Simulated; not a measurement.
The relaxed structure here is a generated cell of WC: the first start was made by placing the elements on the sites of a structure type, and the end was not matched to a known phase here, so it may be hypothetical. Known forms of WC include space group No. 187.

One stationary structure of WC. Method: r2SCAN (plane waves to 500 eV, PAW, scalar-relativistic).

```cif
data_C4W4
_chemical_formula_sum 'W4 C4'
_space_group_name_H-M_alt 'P 1'
_space_group_IT_number 1
_cell_length_a 4.38525
_cell_length_b 4.38525
_cell_length_c 4.38525
_cell_angle_alpha 90.000
_cell_angle_beta 90.000
_cell_angle_gamma 90.000
loop_
_space_group_symop_operation_xyz
  'x, y, z'
loop_
_atom_site_label
_atom_site_type_symbol
_atom_site_fract_x
_atom_site_fract_y
_atom_site_fract_z
_atom_site_occupancy
W1 W 0.13954 0.13954 0.13954 1
W2 W 0.63954 0.36046 0.86046 1
W3 W 0.86046 0.63954 0.36046 1
W4 W 0.36046 0.86046 0.63954 1
C1 C 0.84849 0.84849 0.84849 1
C2 C 0.34849 0.65151 0.15151 1
C3 C 0.15151 0.34849 0.65151 1
C4 C 0.65151 0.15151 0.34849 1
```

### Question
Find the space group and the Wyckoff positions (tolerance 0.01 Å).

### Answer
Space group P2₁3 (No. 198); a = 4.3853 Å, b = 4.3853 Å, c = 4.3853 Å, α = 90.00°, β = 90.00°, γ = 90.00°

```tsv
atom	site	symmetry	x	y	z
W	4a	.3.	0.1395	0.1395	0.1395
C	4a	.3.	0.8485	0.8485	0.8485
```

This is the AFLOW prototype AB_cP8_198_a_a (B20, as in FeSi).

### Question
Give the shortest distances between elements (the closest pairs, up to four, under 3.6 Å).

### Answer
C–W 2.21 Å; W–W 2.69 Å; C–C 2.71 Å.

| Property | Value |
|---|---|
| Volume per atom | 10.54 Å³ |
| Density | 15.43 g/cm³ |
| Band gap | zero (metallic) |
| Density of states at the Fermi level | about 0.45 states/eV/atom (0.05 eV Fermi–Dirac broadening, 11×11×11 k-mesh) |

No spin polarisation in the result.

The run could not lose the symmetry of its start; a randomly shaken copy of 8 atoms returns to this structure.
